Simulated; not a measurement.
GaN:
```
GaN
1.0
    0.00000     2.13408     2.13408
    2.13408     0.00000     2.13408
    2.13408     2.13408     0.00000
Ga N
1 1
Direct
  0.00000   0.00000   0.00000
  0.50000   0.50000   0.50000
```

Relaxed with PBE. Special points in fractions of this cell's reciprocal vectors: Γ (0.000, 0.000, 0.000); X (0.500, 0.000, 0.500); U (0.625, 0.250, 0.625); K (0.375, 0.375, 0.750); L (0.500, 0.500, 0.500); W (0.500, 0.250, 0.750).

List the band energies nearest the valence-band maximum at these points for plane-wave PAW PBE.

In eV from the valence-band maximum; about four levels below and three above (degenerate sets whole), none deeper than 8.9 eV; … stands for higher levels left out; points with the same levels are listed once.

```tsv
k	below	above
Γ	-0.49 -0.49 -0.49	1.89 …
X	-6.90 -2.94 -2.94	0.41 7.77 …
U	-5.97 -5.63 -2.06	3.00 8.79 …
L	-8.11 -0.18 -0.18	4.56 …
W	-5.18 -5.18 -4.56	4.88 9.61 …
```

Space group Fm-3m (rock salt). This is a known high-pressure phase of the composition, computed here at zero pressure and temperature. Symmetry was held in the PBE relaxation; its stability against distortions is not shown here. Scalar-relativistic: spin–orbit coupling is off unless named, which matters more the heavier the elements.

Potentials: the later of the program's two PAW sets.
